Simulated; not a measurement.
A starting guess for ZnCu:

```
CELL_PARAMETERS angstrom
      0.00000     2.95000     2.95000
      2.95000     0.00000     2.95000
      2.95000     2.95000     0.00000
ATOMIC_POSITIONS crystal
  Cu 0.00000 0.00000 0.00000
  Cu 0.25000 0.25000 0.25000
  Zn 0.50000 0.50000 0.50000
  Zn 0.75000 0.75000 0.75000
```

Problem. What pressure does the unnamed program at the PBE level (PAW) find here?

Solution. 2.0 GPa.

Problem. Cell and atoms are relaxed under the start's symmetry. What changes?

Solution. The volume grows by 1.6 % and the energy changes by -1 meV/atom; space group Fd-3m. Structure at the end of this first relaxation, on a coarse k-mesh:
```
CELL_PARAMETERS angstrom
      0.00000     2.96609     2.96609
      2.96609     0.00000     2.96609
      2.96609     2.96609     0.00000
ATOMIC_POSITIONS crystal
  Cu 0.00000 0.00000 0.00000
  Cu 0.25000 0.25000 0.25000
  Zn 0.50000 0.50000 0.50000
  Zn 0.75000 0.75000 0.75000
```

The start of the workflow was typed in or built on a structure type; neither database checked (COD, Materials Project) lists it. It is not the phase usual at ambient conditions (space group No. 221). The cell was relaxed with PBE under the symmetry of its start; its stability against distortions is not shown here. No spin polarisation was allowed.

Potentials: the earlier of the program's two PAW sets.
